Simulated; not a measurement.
TaP in space group P-6m2 (No. 187; Ta on 1e, P on 1b) at seven volumes, PBEsol (plane waves, PAW), shape and atoms relaxed at each. One row is withheld.

```tsv
V (Å³/atom)	P (GPa)
14.084	24.05
14.548	14.77
15.012	6.81
15.476	-0.01
15.941	-5.84
16.405	-10.84
16.869	?
```

**Question.** Fit the shown pressures and predict the withheld one.

**Answer.** Third-order Birch–Murnaghan: P = (3/2)B₀(x^(7/2) − x^(5/2))[1 + (3/4)(B′ − 4)(x − 1)] with x = (V₀/V)^(2/3). Least squares on the six rows gives V₀ = 15.476 Å³/atom, B₀ = 209.9 GPa, B′ = 4.14. At V = 16.869, x = 0.9442 and P = -15.14 GPa. The run itself gave -15.15 GPa.

The workflow started from a Materials Project entry (that database holds measured and hypothetical structures alike); the Crystallography Open Database copy checked does not list it. COD files the formula under space group No. 141. Its standing as an ambient phase is unchecked. Symmetry was held in the PBEsol relaxation; whether a distortion lowers the energy is not shown. No spin polarisation was allowed. Scalar-relativistic: spin–orbit coupling is off unless named, which matters more the heavier the elements.

Potentials: the earlier of the program's two PAW sets. The files were generated under PBE; for other functionals the program regenerates the frozen cores, and for LDA and PBEsol the local potential too.
